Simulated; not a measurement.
One crystal and one scan (scan of one atom of the cell) at two levels, PBE (plane waves to 420 eV, PAW, scalar-relativistic) and r2SCAN (plane waves to 500 eV, PAW, scalar-relativistic), each from its own relaxed cell and on its own mesh.

The crystal is VO2 (rutile); one O atom of a 6-atom cell moves by s along Cartesian [111], with its periodic images.

Energies are smeared free energies. Relaxed VO2 ends ferromagnetic. This is a high-temperature form of VO2. VO2 is run spin-polarised and with no Hubbard U. VO2 was relaxed with its symmetry unable to fall. The magnetic order is the one the run started from; other orders were not tried. (PBE) Relaxed VO2 ends ferromagnetic. (r2SCAN) Relaxed VO2 ends ferromagnetic. With partly filled bands, energies and forces of such displacements shift with the k mesh and the smearing.

```
quantity                                                          run 1  run 2
----------------------------------------------------------------  -----  -----
Lattice constant a (Å)                                            4.584  4.540
Lattice constant c (Å)                                            2.839  2.830
Relaxed volume (Å³/atom)                                           9.94   9.72
Force constant k = d²E/ds² at s = 0 (finite differences) (eV/Å²)   5.86   6.04
```

Q: Which run is which level?

A: Run 1 is PBE, run 2 is r2SCAN. PBE gives the higher value for: lattice constant a; lattice constant c; relaxed volume. PBE gives the lower value for: force constant k = d²E/ds² at s = 0. Both give the same shape of the curve: a single well with its minimum at or next to zero displacement. Neither level is exact: the differences show how much the result hangs on the functional.

(A displaced cell: forces are minus the slopes of the energy, force constants its curvatures, and phonons follow from these.)
